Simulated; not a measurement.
ZrO2:
```xyz
12
Lattice="5.2867 0.0000 0.0000 0.0000 5.0722 0.0000 0.0000 0.0000 5.0978" Properties=species:S:1:pos:R:3 pbc="T T T"
Zr     0.1613     3.7208     3.8172
Zr     5.1255     1.3513     1.2684
Zr     2.4821     3.7208     1.2684
Zr     2.8046     1.3513     3.8172
O      1.2117     2.3522     2.5494
O      4.0750     2.7200     0.0005
O      1.4316     2.3522     0.0005
O      3.8551     2.7200     2.5494
O      1.9344     4.7289     3.0949
O      3.3524     0.3432     0.5460
O      0.7090     4.7289     0.5460
O      4.5777     0.3432     3.0949
```

Relaxed with r²SCAN.

Problem. Map the electron localisation function on the plane through (0.771, 0.536, 0.000) spanned by u = [0, 1, 0] and v = [1, 0, 1] in lattice vectors, from r²SCAN (plane waves, PAW).

Solution. x is the fraction of u, y of v (the angle between them is 90°; rows are the nearest grid lines); atoms in the plane: Zr at (0.73, 0.75), O at (0.00, 0.00), O at (0.40, 0.60).
```
|:+%@@*:  .=*#%%#+: .+%@%=:|
|%@@@%+.  :=*###*-.  -#@@@%|
|@@@%#=.  .-+**+-.   .-%@@@|
|**+=:      ... .=*##*-.:=*|
|.::.          .+%@@@@%-...|
|        ...  .+@@*-=%@@=  |
|     .-*#%%*-.=%%+:-#@%=  |
|     :*%@@@@#--#@%#%@@#:  |
|    .+%@@%%%@%=:=#%%#=.   |
|-:  .+@@%*=*@@#:.:--:..-=-|
|@#=. -%@@#*#@@%=.  :*%@@@@|
|@@%= .=%@@@@@%*:  =%@@%##@|
|%@%+. :+#%%%#*-  .+%@@*=+%|
|@@%*:   .....    .=#@@@%%@|
|%#*-.             ..-*%@@%|
|*+-.   ..::..   :==-::-+**|
|      :=***+:.:*@@@@@#-.  |
|     .-*###*-.-%@@%%@@#:  |
|      -+#%%*-.=%%+:-#@%=  |
|:-:    :-==-. :#@@@@@%+..:|
|**+-.   ....  .=%@@@%+::=*|
|@@@%*:      .:.......-#@@@|
|%@@@%=.   .:=+=-.   :*@@@%|
|:+%@@*:  .=*#%%#+: .+%@%=:|
```
Scale: ten equal steps from 0.017 (start of ' ') to 0.836 (end of '@'), in the order ' .:-=+*#%@'; x runs from 0.000 to 1.00, y from 0.000 (bottom) to 1.00 (top).

The density is the valence pseudo-density with augmentation charge, so density and ELF within about 1 Å of a nucleus are not all-electron values.

Space group Pca2_1. The cell was relaxed with r²SCAN under the symmetry of its start. The run is not spin-polarised.

Potentials: the earlier of the program's two PAW sets. The files were generated under PBE; for other functionals the program regenerates the frozen cores, and for LDA and PBEsol the local potential too.
